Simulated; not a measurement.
# NiS: settings compared

The input file (plane waves):

```yaml
crystal:
  lattice:
    - [1.913736, 3.314686, 0.0]
    - [-1.913736, 3.314686, 0.0]
    - [0.0, 0.0, 6.357015]
  atoms:
    - { symbol: S, position: [0.3333, 0.3334, 0.25] }
    - { symbol: S, position: [0.6666, 0.6667, 0.75] }
    - { symbol: Ni, position: [0.0, 0.0, 0.0] }
    - { symbol: Ni, position: [0.0, 0.0, 0.5] }
  symmetry: { tolerance: 0.0003 }
kpoints:
  mp_grid: { grid: [5, 5, 3], shift: [0, 0, 0] }
magnetization:
  spin_polarized: false
scf:
  occupations: { method: fermi_dirac }
hamiltonian:
  pseudopotentials: { kind: paw }
  xc: r2scan
basis:
  ecutwfc: 500
output:
  forces: true
  stress: true
  eigenvalues: true
  write_density: true
  write_potential: true
  elf: true
  volumetric_format: npy
```

Run with:

```bash
dft run input.yaml --threads 1 --pin off --max-ram 2560MiB --backend cpu --events-out ev --progress --plain --runs-dir out
```

Origin of the cell: a known structure type with other elements, at an estimated volume, so it need not be a known compound.

The smearing width isn't typed, so it takes its default of 0.1 eV.

Output of this run (shortened):

```
SCF iter   1: F=—  HF=-13500.544442 eV  Δρ=2.26e-2  dr2=2.77e-1  dr2_τ=5.93e-2
SCF iter   2: F=—  HF=-13500.634577 eV  Δρ=4.31e-3  dr2=2.13e-2  dr2_τ=9.38e-4
SCF iter   3: F=—  HF=-13500.642916 eV  Δρ=1.09e-2  dr2=6.60e-2  dr2_τ=1.61e-4
SCF iter   4: F=—  HF=-13500.634438 eV  Δρ=2.02e-3  dr2=2.90e-3  dr2_τ=3.30e-5
SCF iter   5: F=—  HF=-13500.634259 eV  Δρ=3.52e-4  dr2=4.68e-5  dr2_τ=3.40e-6
SCF iter   6: F=—  HF=-13500.634245 eV  Δρ=3.88e-5  dr2=3.33e-7  dr2_τ=3.89e-8
SCF iter   7: F=-13500.634245 eV  HF=-13500.634245 eV  Δρ=1.16e-5  dr2=9.80e-8  dr2_τ=4.65e-9
SCF 1 converged in 7 iterations: F = -13500.634245 eV  dr2 = 9.80e-8
SCF converged after 7 iterations
Free energy (F): -13500.634245 eV
Harris-Foulkes:  -13500.634245 eV  (|F-HF|=4.83e-8)
Internal energy: -13500.479374 eV  (E = F + TS)
E sigma→0 (E₀):  -13500.556809 eV
Entropy (-TS):   -0.154871 eV (-38.718 meV/atom)
Fermi energy:    6.513060 eV
--- Per-component energies (eV) ---
  E_band       = -998.216629
  E_kinetic    = 757.825767
  E_local      = -10084.138223  (includes V_loc(G=0)·N_el)
  E_nonlocal   = 1363.372489
  E_hartree    = 4255.282953
  E_xc         = -327.236939
  E_vxc        = -401.480778  (∫ρ·V_xc dr)
  E_paw        = -4527.444960  (= ΣΔE_a)
  E_vpaw       = -1168.490467  (= ΣTr[D̂ρ^β])
  E_aug_tail   = 0.000462  (compensation charges beyond the density's cutoff)
  E_vtau       = 24.159018  (kinetic-family band-sum trace: ∫τ·v_τ [+ j·A + Jᵃ·Aᵃ] dr)
  E_ewald      = -4937.321252
  E_core_change = -0.819671  (= ΣΔE_core)
  E_smearing   = -0.154871  (= −TS)
  Σ components = -13500.634245   (vs F -13500.634245, Δ=0.00e0)
--- Forces (eV/Å), atoms counted from 1 ---
  atom   1  S     -0.000000    -0.000000     0.000000
  atom   2  S      0.000000     0.000000     0.000000
  atom   3  Ni    -0.000000     0.000000     0.000000
  atom   4  Ni    -0.000000     0.000000    -0.000000
  max |Σ_I F_I| component: 1.39e-17 eV/Å
--- Stress (GPa, compression-positive) ---
      -21.210620      -0.000000       0.000000
       -0.000000     -21.210620       0.000000
        0.000000       0.000000     -25.521919
  P = ⅓ Tr σ = -22.6477 GPa (-226.477 kbar)
```

The same input was run again with these changes:

1. `accuracy` default → low
2. `hamiltonian.hubbard` default → { sites: [{ species: Ni, l: d, u_eff: 6.0 }], double_counting: fll }
3. `scf.initial_density.chi_scale` default → 0.0
4. `kpoints.mp_grid.shift` [0, 0, 0] → [0.5, 0.5, 0.5]

```json
{"run": "base", "end": "converged", "SCF iterations": "7", "P (GPa)": "-22.65", "max force component (eV/Å)": "0.000", "moment (μB)": "–", "ΔE(σ→0) (meV/atom)": "0"}
{"run": "1", "end": "converged", "SCF iterations": "7", "P (GPa)": "-22.65", "max force component (eV/Å)": "0.000", "moment (μB)": "–", "ΔE(σ→0) (meV/atom)": "0.00"}
{"run": "2", "end": "converged", "SCF iterations": "12", "P (GPa)": "-21.86", "max force component (eV/Å)": "0.000", "moment (μB)": "–", "ΔE(σ→0) (meV/atom)": "–"}
{"run": "3", "end": "converged", "SCF iterations": "10", "P (GPa)": "-22.65", "max force component (eV/Å)": "0.000", "moment (μB)": "–", "ΔE(σ→0) (meV/atom)": "0.00"}
{"run": "4", "end": "converged", "SCF iterations": "7", "P (GPa)": "-22.69", "max force component (eV/Å)": "0.017", "moment (μB)": "–", "ΔE(σ→0) (meV/atom)": "-6.10"}
```

Energies are compared only where functional, datasets, charge and starting cell are the same.

Caveats of the base run: no spin polarisation, so a magnetic state may lie lower; the k mesh is coarse if the cell is a metal.

Run 4: the k mesh keeps only part of the crystal's symmetry.

The base run ran for 2.6 s of wall time on 1 CPU thread(s) of a shared host, from the program's own first density.
